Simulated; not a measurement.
The relaxed structure here is a generated cell of ZrIr: the first start was made by placing the elements on the sites of a structure type, and the end was not matched to a known phase here, so it may be hypothetical.

A relaxed structure of ZrIr. Space group Pbcm (No. 57), AFLOW prototype AB_oP8_57_d_d (as in TlF). These are PBE (plane waves to 420 eV, PAW, scalar-relativistic) values and carry that method's errors.

```cif
data_Ir4Zr4
_chemical_formula_sum 'Ir4 Zr4'
_space_group_name_H-M_alt 'Pbcm'
_space_group_IT_number 57
_space_group_name_Hall '-P 2c 2b'
_cell_length_a 5.49879
_cell_length_b 5.37596
_cell_length_c 5.22756
_cell_angle_alpha 90.000
_cell_angle_beta 90.000
_cell_angle_gamma 90.000
loop_
_atom_site_label
_atom_site_type_symbol
_atom_site_symmetry_multiplicity
_atom_site_Wyckoff_symbol
_atom_site_fract_x
_atom_site_fract_y
_atom_site_fract_z
_atom_site_occupancy
Ir1 Ir 4 d 0.30253 0.44665 0.25000 1
Zr1 Zr 4 d 0.18483 0.94560 0.25000 1
```

```yaml
volume_per_atom: 19.32 Å³
band_gap: zero (metallic)
Density of states at the Fermi level: about 0.51 states/eV/atom (0.05 eV Fermi–Dirac broadening, 9×9×9 k-mesh)
shortest_distances: Ir–Zr 2.68 Å; Zr–Zr 3.35 Å; Ir–Ir 3.36 Å
k-mesh: 9×9×9
```

Band energies at high-symmetry points (eV from the Fermi level; labels of this space group; no spin-orbit coupling), from −5 eV up to 1.4 eV:

| point | energies |
|---|---|
| Γ | -4.66 -4.63 -4.59 -4.58 -4.37 -3.99 -3.71 -3.59 -3.35 -3.21 -3.16 -3.10 -3.01 -2.67 -2.55 -2.32 -2.32 -1.96 -1.82 -1.72 -1.47 -1.15 -0.91 -0.80 -0.36 0.14 1.35 |
| X | -4.12 -4.06 -3.64 -3.51 -3.46 -3.27 -3.14 -3.11 -2.97 -2.91 -2.80 -2.63 -2.57 -2.37 -2.35 -2.03 -2.02 -2.02 -1.89 -1.52 -1.41 -1.28 -1.04 -0.43 -0.35 0.65 0.69 0.79 0.92 |
| S | -4.86 -4.86 -4.20 -4.20 -3.36 -3.36 -3.30 -3.30 -3.28 -3.28 -2.84 -2.84 -2.76 -2.76 -2.43 -2.43 -2.19 -2.19 -1.95 -1.95 -1.93 -1.93 -1.53 -1.53 -0.63 -0.63 -0.10 -0.10 0.36 0.36 1.22 1.22 |
| Y | -4.10 -4.10 -4.08 -4.08 -3.87 -3.87 -3.56 -3.56 -3.29 -3.29 -3.17 -3.17 -2.58 -2.58 -2.37 -2.37 -2.11 -2.11 -1.66 -1.66 -1.51 -1.51 0.66 0.66 1.01 1.01 1.35 1.35 1.38 1.38 |
| Z | -4.36 -4.36 -4.26 -4.26 -3.97 -3.97 -3.61 -3.61 -3.26 -3.26 -3.11 -3.11 -2.82 -2.82 -2.75 -2.75 -2.46 -2.46 -1.49 -1.49 -0.98 -0.98 1.03 1.03 1.19 1.19 |
| U | -4.80 -4.80 -4.30 -4.30 -3.75 -3.75 -3.54 -3.54 -3.25 -3.25 -2.95 -2.95 -2.82 -2.82 -2.75 -2.75 -2.28 -2.28 -2.17 -2.17 -1.81 -1.81 -1.13 -1.13 -0.41 -0.41 -0.31 -0.31 1.01 1.01 1.20 1.20 |
| R | -4.31 -4.31 -4.31 -4.31 -3.64 -3.64 -3.64 -3.64 -2.80 -2.80 -2.80 -2.80 -2.39 -2.39 -2.39 -2.39 -2.17 -2.17 -2.17 -2.17 -1.86 -1.86 -1.86 -1.86 -0.56 -0.56 -0.56 -0.56 1.15 1.15 1.15 1.15 |
| T | -4.81 -4.81 -4.81 -4.81 -4.16 -4.16 -4.16 -4.16 -3.37 -3.37 -3.37 -3.37 -3.04 -3.04 -3.04 -3.04 -2.12 -2.12 -2.12 -2.12 -1.37 -1.37 -1.37 -1.37 0.47 0.47 0.47 0.47 |

No spin polarisation in the result.

The run could not lose the symmetry of its start: the end is stationary, and may be a saddle point rather than a minimum.

It was reached from a disturbed copy of a P4/nmm (No. 129) cell, against which it lies -0.02 eV/atom.
